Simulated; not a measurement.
Piezoelectric films for micro-actuators and harvesters

A film clamped on a beam works by its effective transverse coefficient e₃₁,f, which adds the part that comes from the free strain along the normal.

The reference row is ZnO. c-oriented films; the sign of axis 3 is chosen so that e₃₃ is positive. Field 20 V/μm.

### Data

Where the numbers come from: e₃₁, e₃₃, C₁₃, C₃₃: r²SCAN, relaxed-ion tensors by finite strain, axis 3 along c; ε₃₃: r²SCAN, linear response at fixed cell.

The figures follow from the printed values by these rules: e₃₁,f = e₃₁ − e₃₃ C₁₃/C₃₃; d₃₃,f = e₃₃/C₃₃; stress = |e₃₁,f| × field; figure = e₃₁,f²/(ε₀ε₃₃) = e₃₁,f²/(0.008854 ε₃₃) in GPa.

```tsv
crystal	e₃₁ (C/m²)	e₃₃ (C/m²)	C₁₃ (GPa)	C₃₃ (GPa)	ε₃₃ (static)	e₃₁,f (C/m²)	d₃₃,f (pm/V)	film stress (MPa)	harvesting figure (GPa)
CdSe (wurtzite)	−0.15	0.26	37	82	10.3	−0.267	3.2	5.3	0.78
CdS (wurtzite)	−0.23	0.44	45	93	9.31	−0.443	4.7	8.9	2.4
2H-SiC	−0.13	0.32	49	574	10.7	−0.157	0.56	3.1	0.26
4H-BN	−0.50	1.16	70	1040	7.10	−0.578	1.1	12	5.3
6H-ZnS	−0.10	0.15	45	148	8.67	−0.146	1.0	2.9	0.28
GaN (wurtzite)	−0.41	0.74	95	401	10.6	−0.585	1.8	12	3.6
ZnO (wurtzite), reference	−0.64	1.27	113	221	9.66	−1.289	5.7	26	19
CdZnO2 (P3m1, hP4)	−0.51	1.01	101	206	10.8	−1.005	4.9	20	11
AlN (wurtzite)	−0.58	1.49	105	385	9.12	−0.986	3.9	20	12
```

Model phases, started by placing the elements on a structure type or from a typed cell, with no claim that they are known: 4H-BN. Runs started from generated or typed cells of the structure named: CdSe; CdS; 2H-SiC; GaN; ZnO; AlN. Whether these are the forms stable at ambient conditions was not checked: 6H-ZnS. No claim is made that these are known or stable phases: CdZnO2 (P3m1, hP4). Over 15 meV/atom above the lowest phase of their formula at hand: 4H-BN (68 meV/atom, r²SCAN). Spin–orbit coupling is left out unless named.

### Worked example

Worked for CdSe:

1. e₃₁,f = −0.15 − 0.26 × 37/82 = −0.267 C/m²
2. d₃₃,f = 1000 × 0.26/82 = 3.2 pm/V
3. film stress: |−0.267| × 20 = 5.3 MPa
4. harvesting figure: (−0.267)²/(0.008854 × 10.3) = 0.78 GPa

### Result

Ranking by harvesting figure, highest first: ZnO (19 ± 4.5), AlN (12 ± 2.8) ≈ CdZnO2 (P3m1, hP4) (11 ± 2.5), 4H-BN (5.3 ± 1.4), GaN (3.6 ± 0.86), CdS (2.4 ± 0.56), CdSe (0.78 ± 0.18), 6H-ZnS (0.28 ± 0.065) ≈ 2H-SiC (0.26 ± 0.065). The ± follows from allowances picked for this note (e₃₁ 12 %, e₃₃ 12 %, C₁₃ 5 %, C₃₃ 5 %, ε₃₃ 8 %, 12 % for the model), carried to first order and added in quadrature; ≈ joins neighbours closer than their two ± added in quadrature. At the edge of that rule, so that a last digit could turn the call: GaN and 4H-BN. On this figure 0 of 8 candidates do clearly better than the reference.

Pareto front for high harvesting figure and high film stress: ZnO (19, 26). The reference is on the front.

The usual expectation is that film stress rises with ε₃₃ (soft polar modes raise the permittivity and the piezoelectric response together, so good actuators are often poor sensors). These rows show no such trend (rank correlation 0.10 over 9 rows).

### Caveats

Single-domain 0 K values; domain walls add much in ferroelectric films. Where several phases of a formula are at hand, those over 0.1 eV/atom above the lowest were not drawn (by r²SCAN where it compared them, else by the largest value; a layered or molecular lowest phase counts only with a dispersion term); other phases could lie lower still. Each row is the phase named, which need not be the stable one under ambient conditions. Rows were sampled with a lean to familiar crystals, related or not, whatever their agreement with measurement; tables with many equal figures were not kept. Limits of the draw: polar uniaxial crystals, |e₃₃| over 0.1 C/m², ε₃₃ under 300; no unfamiliar magnets, and cubic perovskites only if shown or known to be stable. As a rule kept out of such tables: 4f compounds, open-shell compounds run without a Hubbard term, cells found unstable in the tests at hand, cells close to a higher symmetry, and runs set to a pressure or over 12 % in volume from the crystal's fullest run.
